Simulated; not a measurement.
BN:
```cif
data_B4N4
_chemical_formula_sum 'B4 N4'
_space_group_name_H-M_alt 'P63mc'
_space_group_IT_number 186
_space_group_name_Hall 'P 6c -2c'
_cell_length_a 2.52733
_cell_length_b 2.52733
_cell_length_c 8.30882
_cell_angle_alpha 90.000
_cell_angle_beta 90.000
_cell_angle_gamma 120.000
loop_
_atom_site_label
_atom_site_type_symbol
_atom_site_symmetry_multiplicity
_atom_site_Wyckoff_symbol
_atom_site_fract_x
_atom_site_fract_y
_atom_site_fract_z
_atom_site_occupancy
B1 B 2 a 0.00000 0.00000 0.49973 1
B2 B 2 b 0.33333 0.66667 0.25046 1
N1 N 2 a 0.00000 0.00000 0.31320 1
N2 N 2 b 0.33333 0.66667 0.06224 1
```

This is the LDA-relaxed structure.

**Question.** All from the unnamed program at the LDA level (PAW), unless another level is named. Predict the Born charges (a third of the trace).

**Answer.** B +1.84 to +1.88, N -1.86 e.

**Question.** And the largest static χ(2) component?

**Answer.** 6.5 pm/V.

**Question.** Predict the static dielectric constant ε0 (ions relaxed, cell fixed).

**Answer.** 6.62 (xx = yy), 6.90 (zz).

**Question.** And the electronic dielectric constant ε∞ (DFPT)?

**Answer.** 4.56 (xx = yy), 4.66 (zz).

Space group P6_3mc. A made-up cell: these elements were put on the sites of a structure type. Its sites differ from those of the usual phase in this space group: another stacking or structure type. Symmetry was held in the LDA relaxation; phonons on a q-mesh show no instability.

Potentials: the later of the program's two PAW sets.
